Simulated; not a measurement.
## Data sheet: GeI$_{2}$ (DFT)

GeI2:
```
CELL_PARAMETERS angstrom
      4.30246     0.00000     0.00000
     -2.15123     3.72604     0.00000
      0.00000     0.00000     7.75849
ATOMIC_POSITIONS crystal
  Ge 0.00000 0.00000 0.00000
  I  0.33333 0.66667 0.22463
  I  0.66667 0.33333 0.77537
```

Space group P-3m1 (No. 164), CdI2 type; conventional cell a = b = 4.302 Å, c = 7.758 Å, α = β = 90.00°, γ = 120.00°.

Method: plane-wave PAW PBE. Geometry: relaxed at this level of theory. Other levels are named where they apply.

### Cell and energy

```yaml
volume_per_atom: 41.46 Å³
density: 4.36 g/cm³
Formation energy from the elements (no fitted shifts): -348 meV/atom
```

### Electronic structure

```yaml
band_gap: 2.01 eV (indirect)
valence_band_maximum: on the H–A line, 72 % of the way from H
conduction_band_minimum: at A
smallest_direct_gap_on_the_standard_path: 2.33 eV
electron_effective_mass: 0.22, 0.22, 2.0 mₑ (principal values)
hole_effective_mass: 0.83, 0.99, 10 mₑ (principal values)
```

The workflow started from an entry of the Crystallography Open Database (COD), which files this formula under 2 space groups. Whether it is the stable phase at ambient conditions was not checked. The cell was relaxed with PBE under the symmetry of its start; its stability against distortions is not shown here. The volume moved by 24 % from the start of the relaxation. A crystal of weakly bound layers computed without a dispersion correction: the cell and the soft elastic constants depend strongly on that. The references are the lowest solids computed at this level, not always the standard phases. Spin–orbit coupling is left out wherever it is not named.

Potentials: the later of the program's two PAW sets.
